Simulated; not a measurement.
# YSF: a first pass over candidate cells

Theory: DFT PBE, scalar-relativistic, plane waves, PAW. The screen uses 420 eV, coarse Γ-centred meshes (up to 0.6 Å⁻¹ on the start cell), Gaussian smearing of 0.15 eV, tolerances of 0.08 eV/Å and 0.8 GPa and 16 steps at most, with the symmetry of each start kept. No spin polarisation. Energies are free energies per atom, good to about 0.1 eV/atom between metallic cells, end volumes are rough, and groups of ends are read at 0.1 Å.

The candidates are structure types from databases with the species swapped and random cells on Wyckoff sites, with guessed sizes.

```
 #                made from                     sites  V start (Å³/atom)
 1      random sites (Immm)  Y 4j; S 2c, 2a; F 2d, 2b               20.8
 2            PNO cell (Cc)          Y 4a; S 4a; F 4a               18.8
 3          KHO cell (P2_1)          Y 2a; S 2a; F 2a               15.9
 4    random sites (P4/mmm)          Y 1a; S 1b; F 1d               22.2
 5        VReMo cell (Fmm2)          Y 4a; S 4a; F 4a               17.9
 6        YAlGe cell (Cmcm)          Y 4c; S 4c; F 4a               20.3
 7     DyZrSb cell (I4/mmm)          Y 4e; S 4e; F 4c               20.4
 8     CaZnSn cell (P6_3mc)          Y 2a; S 2b; F 2b               20.9
 9        random sites (Cm)          Y 2a; S 2a; F 2a               23.9
10      TbInRh cell (P-62m)      Y 3g; S 2c, 1b; F 3f               19.2
11      random sites (C2/m)          Y 2c; S 2d; F 2b               19.4
12         LiHO cell (Aem2)          Y 4b; S 4c; F 4c               20.2
13      random sites (Immm)          Y 2c; S 2a; F 2d               21.8
14     random sites (P-3m1)      Y 1a, 1b; S 2d; F 2d               20.4
15   random sites (P-42_1m)      Y 4d; S 2c, 2c; F 4e               21.5
16     random sites (P-6m2)          Y 1a; S 1d; F 1f               23.6
17    random sites (P4/mmm)          Y 1a; S 1b; F 1c               21.1
18    random sites (P4/mmm)          Y 1b; S 1a; F 1c               24.0
19     CaZnPb cell (P6_3mc)          Y 2b; S 2b; F 2a               21.0
20         BaSF cell (C2/m)          Y 4i; S 4i; F 4h               18.5
21      random sites (R-3m)          Y 6c; S 6c; F 6c               22.4
22    random sites (P6/mmm)  Y 1a, 2c; S 3g; F 2d, 1b               21.1
23      random sites (P4mm)  Y 1a, 1a; S 2c; F 1b, 1a               19.4
24        TbCoC cell (Pmmm)          Y 1a; S 1f; F 1h               18.2
25       AlReSi cell (I4mm)          Y 2a; S 2a; F 2a               16.6
26      BaHBr cell (P4/nmm)          Y 2c; S 2c; F 2a               19.2
27  random sites (P6_3/mmc)          Y 2c; S 2d; F 2b               21.6
28    random sites (P2_1/m)          Y 2d; S 2c; F 2e               21.9
29      random sites (R-3m)      Y 6c; S 3b, 3a; F 6c               21.7
30      SmNiAs cell (P-6m2)          Y 1a; S 1f; F 1d               18.3
31     random sites (P-6m2)          Y 1a; S 1d; F 1c               19.2
32        GdCBr cell (C2/m)          Y 4i; S 4i; F 4i               18.2
33      random sites (P4mm)          Y 1b; S 1a; F 1b               23.4
```

Question: Which candidates end lowest after the short relaxation, and how do the others rank?

Answer: The lowest end has space group P4/nmm (No. 129) and 16.5 Å³/atom; candidates 20 and 26 both fall into it. The lowest start before relaxing, candidate 13, ends 0.44 eV/atom higher, so unrelaxed energies would have misled. 

| # | E start (eV/atom) | E end (eV/atom) | end group | V end (Å³/atom) | finished | same end as |
| --- | --- | --- | --- | --- | --- | --- |
| 26 | 1.88 | 0.00 | P4/nmm | 16.5 | yes | - |
| 20 | 0.91 | 0.00 | P4/nmm | 16.5 | yes | 26 |
| 33 | 1.52 | 0.07 | P4/mmm | 22.0 | yes | - |
| 19 | 0.52 | 0.07 | P6_3mc | 19.5 | yes | - |
| 11 | 1.44 | 0.07 | C2/m | 21.7 | stopped early | - |
| 7 | 1.37 | 0.11 | I4/mmm | 16.6 | yes | - |
| 3 | 9.34 | 0.15 | P2_1 | 18.6 | stopped early | - |
| 14 | 1.59 | 0.15 | P-3m1 | 18.4 | yes | - |
| 32 | 3.17 | 0.17 | C2/m | 21.9 | stopped early | - |
| 9 | 4.97 | 0.19 | Cm | 19.3 | stopped early | - |
| 15 | 3.74 | 0.21 | P-42_1m | 21.1 | stopped early | - |
| 6 | 1.33 | 0.21 | Cmcm | 16.7 | yes | - |
| 8 | 1.10 | 0.28 | P6_3mc | 22.5 | stopped early | - |
| 12 | 5.43 | 0.41 | Pmm2 | 19.8 | stopped early | - |
| 28 | 3.48 | 0.44 | Cmcm | 20.1 | stopped early | - |
| 13 | 0.51 | 0.44 | Immm | 22.1 | yes | - |
| 21 | 3.03 | 0.48 | R-3m | 28.8 | stopped early | - |
| 25 | 0.75 | 0.48 | I4mm | 18.9 | yes | - |
| 27 | 0.64 | 0.50 | P6_3/mmc | 18.1 | yes | - |
| 2 | 7.46 | 0.53 | Cc | 19.5 | stopped early | - |
| 29 | 1.65 | 0.57 | R-3m | 18.5 | yes | - |
| 5 | 2.17 | 0.60 | Fmm2 | 17.1 | stopped early | - |
| 17 | 0.99 | 0.85 | P4/mmm | 21.3 | yes | - |
| 10 | 1.20 | 0.96 | P-62m | 17.8 | yes | - |
| 30 | 1.60 | 1.10 | P-6m2 | 17.2 | yes | - |
| 1 | 3.55 | 1.16 | P4/mmm | 22.6 | yes | - |
| 16 | 3.31 | 1.21 | P-6m2 | 17.5 | yes | - |
| 24 | 2.03 | 1.29 | P4/mmm | 24.3 | yes | - |
| 31 | 2.06 | 1.34 | P-6m2 | 21.6 | yes | - |
| 22 | 3.64 | 1.66 | P6/mmm | 27.7 | stopped early | - |
| 23 | 3.46 | 1.72 | P4mm | 25.9 | stopped early | - |
| 4 | 2.72 | 2.27 | P4/mmm | 36.8 | yes | - |
| 18 | 2.44 | 2.27 | P4/mmm | 35.5 | yes | 4 |

Energies count from the lowest end; groups are read at 0.1 Å. Cells stopped early, at the step cap or the time limit, are upper bounds. Ends are matched loosely, so a merged end can be a slightly distorted copy, and ends listed apart can be strained forms of one structure.

The runs shown took about 18 CPU minutes on Arm Neoverse V2, a shared host. Some candidate types were left out of the draw beforehand, so a known form may be missing.
